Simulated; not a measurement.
Cr2OTe2:
```xyz
5
Lattice="3.9594 0.0000 0.0000 0.0000 3.9594 0.0000 0.0000 0.0000 34.0000" Properties=species:S:1:pos:R:3 pbc="T T F"
O      0.0000     0.0000    17.0000
Cr     0.0000     1.9797    17.0000
Cr     1.9797     0.0000    17.0000
Te     1.9797     1.9797    18.9096
Te     1.9797     1.9797    15.0904
```
The run is spin-polarised; directions of the spins, atom by atom: 0 ↑ ↓ 0 0.
Free-standing layer in the xy plane with vacuum along z and no interaction between images.

Relaxed with PBE.

### Question
All from DFT-PBE with PAW potentials, unless another level is named. Give the electronic character.

### Answer
metallic.

### Question
And the work function?

### Answer
4.40 eV.

Space group P4/mmm (V2Se2O-type). The layer was typed in or built on a layer type; whether it exists free-standing was not checked. The cell was relaxed with PBE under the symmetry of its start, as lowered by the spin order; its stability against distortions is not shown here. The final state is antiferromagnetic, chosen from 5 collinear starts compared on coarse meshes (ties went to the first, and starts can fall back to one state), not a proven ground state. No Hubbard U is applied. The compound may be a true metal, but semilocal functionals without U, or a wrong spin order, can also close a gap. Spin–orbit coupling is left out wherever it is not named.

Potentials: the later of the program's two PAW sets.
